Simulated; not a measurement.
Relaxed-ion elastic tensor of Be₁₂W in space group I4/mmm (No. 139; Be on 8i, Be on 8f, Be on 8j, W on 2a) in GPa (Voigt order), PBEsol (plane waves, PAW); density 4.51 g/cm³, 8.27 Å³ per atom.

```
      1     2     3    4    5    6
-  ----  ----  ----  ---  ---  ---
1   407  -3.1  44.3  0.0  0.0  0.0
2  -3.1   407  44.3  0.0  0.0  0.0
3  44.3  44.3   347  0.0  0.0  0.0
4   0.0   0.0   0.0  160  0.0  0.0
5   0.0   0.0   0.0  0.0  160  0.0
6   0.0   0.0   0.0  0.0  0.0  137
```

Task: Is the crystal mechanically stable?

Result: Yes: the smallest eigenvalue of C is 137 GPa.

Task: Work out the Voigt, Reuss and Hill averages.

Result: K_V = 148, K_R = 148, K_H = 148; G_V = 163, G_R = 160, G_H = 162 GPa.

Task: Give Young's modulus, Poisson's ratio, Pugh's ratio and the universal anisotropy index.

Result: E = 9KG/(3K + G) = 356 GPa; ν = 0.10; K/G = 0.91 (brittle by the Pugh limit of 1.75); A_U = 5G_V/G_R + K_V/K_R − 6 = 0.09.

Task: Estimate the sound speeds and the Debye temperature.

Result: v_l = √((K + 4G/3)/ρ) = 8980 m/s, v_t = √(G/ρ) = 5990 m/s, mean 6550 m/s; Θ = (h/k)(3n/4πV)^(1/3) v_m = 964 K.

Task: Solve the Christoffel equation for the three sound speeds along x, y, z.

Result: Eigenvalues of C_ijkl n_j n_l equal ρv². In km/s, slowest first: x 5.51, 5.96, 9.50; y 5.51, 5.96, 9.50; z 5.96, 5.96, 8.77.

Task: How much does each axis shrink under pressure?

Result: Linear compressibilities β_i = Σ_j S_ij (j = 1 to 3): x 2.2, y 2.2, z 2.3 per TPa.

The workflow started from a Materials Project entry (that database holds measured and hypothetical structures alike); the Crystallography Open Database copy checked does not list it. Whether it is the stable phase at ambient conditions was not checked. Symmetry was held in the PBEsol relaxation; of distortions, only those at the zone centre were tested. The run is not spin-polarised. As this level gives no gap, shear constants depend on the k-mesh and smearing (Fermi–Dirac, 0.1 eV here). Spin–orbit coupling is left out wherever it is not named.

Potentials: the later of the program's two PAW sets.
